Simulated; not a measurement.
# Polymorphs of ZnInO

These are results of an electronic-structure code, DFT PBE, scalar-relativistic, plane waves, PAW, not measurements. Settings: cutoff 420 eV, Γ-centred meshes spaced at most about 0.3 Å⁻¹, and about 0.25 Å⁻¹ or finer for metals (2π included), Gaussian smearing. Spin is collinear in cells that carry moments; the others ran without spin or lost their moments.

Energies over the elements count from the elements' standard structures at the same level (O₂ as a molecule), with no fitted energy shifts.

These are static total energies at zero pressure. Larger cells and other orderings weren't all tried, so the list isn't exhaustive. No dispersion correction is applied, so the spacing and binding between layers, chains or molecules are poorly described (P4/nmm at 19.7 Å³/atom), and this can change margins and order among such cells. In Pmmm an odd number of electrons in the primitive cell allows no gap without spin; a larger cell or a magnetic state could open one. The magnetic state reached may not be the lowest.

Invented guesses were relaxed alike, and ends that match in structure, energy and magnetic state were merged. ΔE counts from the first row. Coordination counts O atoms around In and Zn (those within 1.25 times the shortest such distance or 1.15 times the sum of covalent radii, 1.27 where that leaves under three; the shortest distance is added where it exceeds 1.18 times the sum of covalent radii). The ends were matched against large subsets of the Crystallography Open Database and the Materials Project, so a missing match doesn't prove that a structure is unreported.

| # | reached from | type and space group | atoms | Å³/atom | coordination | ΔE (meV/atom) | gap on mesh (eV) | moments | in databases |
| --- | --- | --- | --- | --- | --- | --- | --- | --- | --- |
| 1 | TaMoN type (P4/nmm) | P4/nmm (No. 129) | 6 | 16.6 | Zn 5, In 1 from 2.9 Å | 0 | 0.00 | none | no match |
| 2 | ErTiSi type (P4/nmm) | P4/nmm (No. 129) | 6 | 19.7 | Zn 4, In 6 from 3.6 Å | 121 | 0.00 | none | no match |
| 3 | CsAuSe type (Cmcm) | Cmcm (No. 63) | 6 | 18.9 | Zn 2, In 2 | 244 | 0.00 | none | no match |
| 4 | random cell | Pmmm (No. 47) | 3 | 20.7 | Zn 2, In 4 from 2.9 Å | 272 | 0.00 | none | no match |
| 5 | TbCuGe type (P-6m2) | P-6m2 (No. 187) | 3 | 17.9 | Zn 6 from 3.0 Å, In 6 from 3.0 Å | 1082 | 0.00 | parallel, 0.5 μB | no match |

The lowest: Space group P4/nmm (No. 129), tetragonal, a = 3.006 Å, c = 11.005 Å. Around Zn lie 5 O at 2.13–2.19 Å and 8 Zn at 3.01–3.04 Å; In is surrounded by 1 O at 2.95 Å and 4 In at 3.01 Å; around O lie 5 Zn at 2.13–2.19 Å and 1 In at 2.95 Å. Its energy over the elements is −0.71 eV/atom. A negative formation energy is needed for stability but isn't enough: competing phases decide. An observed structure of this formula, if there is one, may be missing.

```
CELL_PARAMETERS angstrom
3.00577 0.00000 0.00000
0.00000 3.00577 0.00000
0.00000 0.00000 11.00539
ATOMIC_POSITIONS crystal
Zn 0.00000 0.50000 0.40135
Zn 0.50000 0.00000 0.59865
In 0.00000 0.50000 0.86878
In 0.50000 0.00000 0.13122
O 0.00000 0.50000 0.60075
O 0.50000 0.00000 0.39925
```

The second: Space group P4/nmm (No. 129), tetragonal, a = 3.967 Å, c = 7.502 Å. Zn is surrounded by 4 O at 2.04 Å and 4 Zn at 2.81 Å; In is surrounded by 4 In at 3.06 Å; O has 4 Zn at 2.04 Å. Counting O atoms around In and Zn, the first has Zn 5, In 1 from 2.9 Å and the second has Zn 4, In 6 from 3.6 Å. Cells relaxed within their symmetry can be saddle points. Some types were kept out of the candidates beforehand, so the set may lack a known form.
